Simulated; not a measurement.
K2LiRhF6 in space group Fm-3m (No. 225; K on 8c, Li on 4b, Rh on 4a, F on 24e) at seven volumes, PBEsol (plane waves, PAW), atoms relaxed in a fixed cubic cell at each. One row is withheld.

```json
[
 {"V (Å³/atom)": "11.755", "P (GPa)": "6.36", "gap on the k-mesh (eV)": "2.03"},
 {"V (Å³/atom)": "12.143", "P (GPa)": "3.84", "gap on the k-mesh (eV)": "1.98"},
 {"V (Å³/atom)": "12.530", "P (GPa)": "1.74", "gap on the k-mesh (eV)": "1.94"},
 {"V (Å³/atom)": "12.918", "P (GPa)": "0.01", "gap on the k-mesh (eV)": "1.91"},
 {"V (Å³/atom)": "13.305", "P (GPa)": "?", "gap on the k-mesh (eV)": "?"},
 {"V (Å³/atom)": "13.693", "P (GPa)": "-2.52", "gap on the k-mesh (eV)": "1.85"},
 {"V (Å³/atom)": "14.080", "P (GPa)": "-3.48", "gap on the k-mesh (eV)": "1.83"}
]
```

Fit the shown pressures and predict the withheld one.

P = (3/2)B₀(x^(7/2) − x^(5/2))[1 + (3/4)(B′ − 4)(x − 1)] with x = (V₀/V)^(2/3). Least squares on the six rows gives V₀ = 12.924 Å³/atom, B₀ = 51.5 GPa, B′ = 5.58. At V = 13.305, x = 0.9808 and P = -1.38 GPa. The run itself gave -1.39 GPa.

Do the same for the gap.

A parabola in y = ln(V/V₀) gives E_g = 1.91 + (-1.1)y + (2)y² eV; at y = 0.0291 that is 1.88 eV. The run gave 1.88 eV.

The first step of the workflow began from a Materials Project structure, measured or hypothetical; the Crystallography Open Database copy checked does not list it. Its standing as an ambient phase is unchecked. The cell was relaxed with PBEsol under the symmetry of its start; of distortions, only those at the zone centre were tested. No spin polarisation was allowed. Spin–orbit coupling is left out wherever it is not named.

Potentials: the later of the program's two PAW sets.
